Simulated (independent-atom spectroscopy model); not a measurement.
Data sheet for CrAsRh from an independent-atom model

Density 8.725 g/cm³ (from a cell in the Crystallography Open Database); formula mass 230 g/mol; mass fractions Cr 22.6 %, As 32.6 %, Rh 44.8 %.

**Ion backscattering.** Simulated ion backscattering from a thin film (Rutherford cross sections with L'Ecuyer screening, mean atomic weights, no energy loss or resonances); ideal resolution, and atoms about as light as the ion give no peak.

Conditions: 2 MeV ⁴He ions, scattering angle 165°.

```csv
energy (keV),assignment,relative intensity,kinematic factor,cross section (b/sr)
1477,Cr,28.3,0.7384,0.761
1621,As,53.8,0.8104,1.44
1716,Rh,100.0,0.8581,2.69
```

**Neutron scattering length density.** Computed from tabulated neutron scattering lengths and cross sections; absorption goes as the wavelength, and magnetic scattering is left out. The compound holds a resonant absorber, so the scattering length and the 1/v rule are uncertain.

Wavelength 6 Å.

- Scattering length density: 3.68 × 10⁻⁶ Å⁻²
- Absorption coefficient: 11.6 cm⁻¹
- Incoherent coefficient: 0.0501 cm⁻¹
- N × coherent cross section (no crystal structure): 0.262 cm⁻¹
- 1/e length, absorption and incoherent: 0.857 mm
- X-ray scattering length density at Cu Kα (rₑNΣf₁, Henke): 65.1 × 10⁻⁶ Å⁻²
